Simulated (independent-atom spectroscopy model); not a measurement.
Model calculation of the angle-resolved photoelectron peak ratio of a uniform film on a substrate, with effective attenuation lengths from TPP-2M inelastic mean free paths (nominal band gaps) corrected for elastic scattering by the single-scattering albedo, Dirac-Hartree-Slater cross sections, magic-angle geometry in the dipole approximation. Angles are from the surface normal. Film GaN (5.66 g/cm³) on SrTiO₃ (5.12 g/cm³), photon energy 1486.7 eV, peaks Ga 2p3/2 (film) and O 1s (substrate).

Attenuation lengths: 0.736 nm for the film peak in the film, 1.56 nm for the substrate peak in the film and 1.58 nm in the substrate.

Q: The model is R = R∞·[1 − exp(−d/(L_f cos θ))]/exp(−d/(L_s cos θ)), with L_f and L_s the lengths of the film and substrate peaks in the film, and R∞ = 2.745 the ratio of the two bulk signals. How thick is the film?

| emission angle (°) | film/substrate ratio |
| --- | --- |
| 0 | 5.23 |
| 10 | 5.33 |
| 20 | 5.64 |
| 30 | 6.25 |
| 40 | 7.33 |
| 45 | 8.18 |
| 50 | 9.39 |
| 55 | 11.2 |

A: d = 1.3 nm. At normal emission 1 − exp(−d/L_f) = 0.829 and exp(−d/L_s) = 0.435, which gives R ≈ 5.23.
